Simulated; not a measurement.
SrPH3O4: a ladder of calculations

Cell of run 1: a COD entry, ions relaxed with PBE at fixed cell.

Space group P2_1/c (No. 14); a = 7.5906, b = 7.0502, c = 8.2156 Å, β = 108.46°.

| site | Wyckoff | site symmetry | x | y | z |
| --- | --- | --- | --- | --- | --- |
| Sr | 4e | 1 | 0.6268 | 0.8591 | 0.8458 |
| H5 | 4e | 1 | 0.9969 | 0.8916 | 0.2026 |
| H9 | 4e | 1 | 0.8080 | 0.9541 | 0.2273 |
| H13 | 4e | 1 | 0.1076 | 0.7573 | 0.5019 |
| P | 4e | 1 | 0.2713 | 0.8468 | 0.4945 |
| O21 | 4e | 1 | 0.3187 | 0.0038 | 0.6332 |
| O25 | 4e | 1 | 0.2285 | 0.9202 | 0.3106 |
| O29 | 4e | 1 | 0.4292 | 0.6972 | 0.5436 |
| O33 | 4e | 1 | 0.8597 | 0.8821 | 0.1492 |

One atom of each set is listed.

All runs are DFT with the program (plane waves and PAW, scalar-relativistic unless spin–orbit coupling is named, Γ-centred meshes, Fermi–Dirac smearing where given) in this cell.

Run 1: PBE, atoms relaxed; 420 eV, 4×4×3 k-points, smearing 0.02 eV.
Run 2: r2SCAN, at the relaxed atoms; 500 eV, 4×4×3 k-points, smearing 0.02 eV.
Run 3: PBE, at the relaxed atoms; 550 eV, 4×4×3 k-points, smearing 0.02 eV.

```csv
run,Sr V_zz (η),O21 V_zz (η),O25 V_zz (η),O29 V_zz (η),O33 V_zz (η)
1,-5.08 (0.95),7.69 (0.21),7.69 (0.31),7.64 (0.17),-12.51 (0.80)
2,?,?,?,?,?
3,-5.09 (0.94),7.70 (0.21),7.70 (0.31),7.66 (0.17),-12.51 (0.80)
```

V_zz in 10²¹ V/m²; 5 of the 9 sets of like atoms are followed.

(1) Estimate the row of run 2.

Results:

(1) Sr: -5.27 (0.93); O21: 7.84 (0.22); O25: 7.84 (0.29); O29: 7.88 (0.18); O33: -12.78 (0.80). It lies nearest to run 3, from whose tensors on these sites it differs by 0.30 at most (largest principal value of the difference, on O33). Taken one at a time, the functional (r2SCAN with its higher cutoff) moves the tensors on these sites by up to 0.31 (largest principal value of the change, on O33), the cutoff by 0.01.

Without spin–orbit coupling (the program notes it for Sr) the gradients can shift by some per cent, and by up to a factor of two, as the program warns. In run 2 the atoms aren't at the calculated equilibrium (largest force 0.65 eV/Å). The entry's hydrogen positions were far off; the other atoms hardly move on relaxation.

Run times: 3 timed runs behind this (inputs of 36 atoms) took 97 s to 5.4 min of wall time each, on one thread of Intel Xeon 6975P-C (Granite Rapids). Launch command: `dft run input.yaml --threads 1 --pin off --max-ram 3072MiB --backend cpu --events-out ev --progress --plain --runs-dir out`. The hosts were shared with other jobs. The program was a development build.
